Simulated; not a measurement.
NbB:
```
NbB
1.0
    2.85452     0.00000     0.00000
    0.00000     2.85452     0.00000
    0.00000     0.00000     2.85452
Nb B
1 1
Cartesian
  0.00000   0.00000   0.00000
  1.42726   1.42726   1.42726
```

Relaxed with PBEsol. Special points in fractions of this cell's reciprocal vectors: Γ (0.000, 0.000, 0.000); X (0.000, 0.500, 0.000); M (0.500, 0.500, 0.000); R (0.500, 0.500, 0.500).

List the band energies nearest the Fermi level at these points for PBEsol with spin–orbit coupling (plane waves, PAW).

In eV from the Fermi level; about four levels below and three above (degenerate sets whole), none deeper than 8.9 eV; points with the same levels are listed once.

| k | below | above |
|---|---|---|
| Γ | -2.92 -2.92 -2.92 -2.92 | 2.77 2.77 2.92 2.92 2.92 2.92 |
| X | -1.05 -1.05 -1.00 -1.00 | 4.29 4.29 5.83 5.83 |
| M | -1.84 -1.84 -1.66 -1.66 | 1.38 1.38 1.45 1.45 |
| R | -5.66 -5.66 -2.47 -2.47 | 6.33 6.33 6.33 6.33 |

Space group Pm-3m (CsCl type). A made-up cell: these elements were put on the sites of a structure type; neither database checked (COD, Materials Project) lists it. COD files the formula under space group No. 63. Its standing as an ambient phase is unchecked. Symmetry was held in the PBEsol relaxation. At this level the phase is mechanically unstable. The run is not spin-polarised.

Potentials: the earlier of the program's two PAW sets. The files were generated under PBE; for other functionals the program regenerates the frozen cores, and for LDA and PBEsol the local potential too.
